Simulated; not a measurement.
This input for FrCl in the zincblende structure was spoiled on purpose:

```yaml
crystal:
  lattice:
    - [0.0, 3.9064706006, 3.9064706006]
    - [3.9064706006, 0.0, 3.9064706006]
    - [3.9064706006, 3.9064706006, 0.0]
  atoms:
    - { symbol: Fr, position: [0.0, 0.0, 0.0] }
    - { symbol: Cl, position: [0.25, 0.25, 0.25] }
basis:
  ecutwfc: 600
  ecutrho_ratio: 5
kpoints:
  mp_grid: { grid: [6, 6, 6] }
hamiltonian:
  xc: pbesol
scf:
  occupations: { method: gaussian, width: 0.05 }
  max_iter: 75
output:
  forces: true
  stress: true
total_charge: -4
```

Launched as:
```sh
dft run input.yaml --threads 4 --pin off --max-ram 4096MiB --backend cpu --events-out ev --progress --plain --runs-dir out
```

What is wrong with it?

A charge that the system can't hold. Against the sound input: total_charge: -4 (the cap on iterations is only a precaution).

What the program printed:

SCF trace (energy estimate counted from the last row):
| iteration | ΔE (eV) | density residual (eV) |
| --- | --- | --- |
| 1 | -54.974 | 1.47e2 |
| 2 | -8.613 | 1.91e1 |
| 3 | -0.502 | 1.68e0 |
| 4 | -0.142 | 4.71e-1 |
| 5 | -4.5e-03 | 2.43e-2 |
| 6 | -1.6e-05 | 3.39e-4 |
| 7 | -4.4e-05 | 2.01e-6 |
| 8 | 0.000 | 5.05e-8 |
| 9 | 0.000 | 1.92e-9 |

```
SCF 1 converged in 9 iterations: F = -15588.420565 eV  dr2 = 1.92e-9
SCF converged after 9 iterations
Free energy (F): -15588.420565 eV
E sigma→0 (E₀):  -15588.419338 eV
Entropy (-TS):   -0.002454 eV (-1.227 meV/atom)
Fermi energy:    5.836409 eV
--- Forces (eV/Å), atoms counted from 1 ---
  atom   1  Fr     0.00000000     0.00000000     0.00000000
  atom   2  Cl     0.00000000     0.00000000     0.00000000
--- Stress (GPa, compression-positive) ---
       -4.186849       0.000000       0.000000
        0.000000      -4.186849       0.000000
        0.000000       0.000000      -4.186849
  P = ⅓ Tr σ = -4.1868 GPa (-41.868 kbar)
```

The run converged all the same, so nothing but a comparison shows the fault. The net charge is balanced by a uniform background. It took of the order of 7 core-seconds on a shared host. The run before the change (PBEsol, 600 eV, 6×6×6 mesh) gave:

```tsv
run	P (GPa)	gap on the mesh (eV)	cell moment (μB)	largest force component (eV/Å)
sound	0.0	4.05	–	0.000
spoiled	-4.2	metal	–	0.000
```

The structure was built from a prototype; whether the compound forms in it isn't claimed.

Of that run: Kohn–Sham gaps of semilocal functionals lie under measured ones, often by a third or more. The program warned that the potential is rough where the density is thin (voids or gaps), so long spacings are poorly fixed.
